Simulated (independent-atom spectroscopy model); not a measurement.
## X-ray reflectivity of In₂O₃ / CdTe / Si

Calculated: specular X-ray reflectivity by Parratt recursion with Névot-Croce roughness and Henke factors; no beam divergence or background; θ is the grazing angle of incidence, not 2θ. Photon energy 17479.3 eV; layers from the top.

```csv
layer,density (g/cm³),thickness (nm),roughness of its top (nm)
In₂O₃,6.72,7.84,0.64
CdTe,5.75,6.01,0.14
Si,2.33,substrate,0.7
```

(θ (°), log₁₀ R): (0.080, -0.01), (0.110, -0.03), (0.140, -0.11), (0.170, -0.41), (0.200, -1.17), (0.230, -1.65), (0.260, -1.71), (0.290, -2.13), (0.320, -3.07), (0.350, -2.77), (0.380, -2.50), (0.410, -2.61), (0.440, -3.02), (0.470, -3.62), (0.500, -3.69), (0.530, -3.65), (0.560, -3.93), (0.590, -4.39), (0.620, -4.14), (0.650, -3.90), (0.680, -3.95), (0.710, -4.24), (0.740, -4.87), (0.770, -5.90), (0.800, -5.36), (0.830, -5.19), (0.860, -5.22), (0.890, -5.19), (0.920, -5.13), (0.950, -5.18), (0.980, -5.41), (1.010, -5.88), (1.040, -6.57), (1.070, -6.29), (1.100, -5.98), (1.130, -5.89), (1.160, -5.92), (1.190, -6.01), (1.220, -6.16), (1.250, -6.36), (1.280, -6.55), (1.310, -6.60), (1.340, -6.53), (1.370, -6.47), (1.400, -6.45), (1.430, -6.49), (1.460, -6.58), (1.490, -6.68), (1.520, -6.77), (1.550, -6.83)

The reflectivity stays below one half from 0.17° on. Away from its ends the grid shows 7 minima deeper than 0.02 in log₁₀ R, and log₁₀ R is -6.8 at 1.55°.
